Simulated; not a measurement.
# Nd$_{2}$ScSi$_{2}$, first-principles data

Nd₂ScSi₂:
```
CELL_PARAMETERS angstrom
      7.37282     0.00000     0.00000
      0.00000     7.37282     0.00000
      0.00000     0.00000     4.41977
ATOMIC_POSITIONS crystal
  Nd 0.17764 0.67764 0.50000
  Nd 0.82236 0.32236 0.50000
  Nd 0.32236 0.17764 0.50000
  Nd 0.67764 0.82236 0.50000
  Sc 0.50000 0.50000 0.00000
  Sc 0.00000 0.00000 0.00000
  Si 0.88229 0.61771 0.00000
  Si 0.11771 0.38229 0.00000
  Si 0.38229 0.88229 0.00000
  Si 0.61771 0.11771 0.00000
```
The run started spin-polarised and ended ferromagnetic.

Space group P4/mbm (No. 127); conventional cell a = b = 7.3728 Å, c = 4.4198 Å, α = β = γ = 90.00°.

Method: DFT-r²SCAN with PAW potentials. Structure relaxed to zero pressure with the same functional. Other levels are named where they apply.

### Cell and energy

```json
{
 "volume_per_atom": "24.03 Å³",
 "density": "5.39 g/cm³"
}
```

### Electronic structure

```json
{
 "electronic_character": "metallic (no gap)",
 "Density of states at the Fermi level": "0.48 states/eV per atom (mean over ±0.08 eV)"
}
```

### Magnetism

```json
{
 "magnetic_order": "ferromagnetic",
 "net_moment": "1.40 μB per atom"
}
```

The workflow started from a Materials Project entry (that database holds measured and hypothetical structures alike); the Crystallography Open Database copy checked does not list it. Whether it is the stable phase at ambient conditions was not checked. The r²SCAN relaxation kept the symmetry of its start; its stability against distortions is not shown here. Magnetic state: ferromagnetic, the only order run, not a proven ground state. The 4f shell is in the valence, and the state reached may lie above the lowest one. Other orbital occupations within this spin state were not tried. No Hubbard U is applied. Point labels and valley counts follow the cell and symmetry of the run, lower than the named group. Spin–orbit coupling is left out wherever it is not named.

Potentials: the later of the program's two PAW sets.
